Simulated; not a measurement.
With DFT-PBEsol with PAW potentials, SrSnO3 in the cubic perovskite structure (Pm-3m) relaxes to a = 4.059 Å. Sr has 12 nearest neighbours from 2.87 Å (cuboctahedral); Sn has 6 nearest neighbours from 2.03 Å (octahedral). Against the elements it lies at -2.23 eV/atom, with no fitted shifts.

The Kohn–Sham gap is 1.37 eV (indirect). The valence maximum lies at R and the conduction minimum at Γ. The screened hybrid HSE06 puts the gap at 3.17 eV. The electron mass is 0.20 mₑ (isotropic).

An equation-of-state fit gives a bulk modulus of 157 GPa. The relaxed-ion elastic constants in GPa are C11 = 309, C12 = 81.9, C44 = 83.6. The elastic constants imply a Debye temperature near 539 K. Perturbation theory gives ε∞ = 4.33. Letting the ions move raises it to ε0 = 87.6. Born charges are Sr +2.59, Sn +4.27, O -2.29 e. The phonon dispersion is unstable, down to 179i cm⁻¹. Without the LO–TO term the highest mode at Γ lies at 690 cm⁻¹.

A made-up cell: these elements were put on the sites of a structure type; the Crystallography Open Database files this formula in space group No. 221, but the cells were not matched. Its standing as an ambient phase is unchecked. Symmetry was held in the PBEsol relaxation. The references are the lowest solids computed at this level, not always the standard phases (solids in place of the gases). Spin–orbit coupling is left out wherever it is not named.

Potentials: the later of the program's two PAW sets.
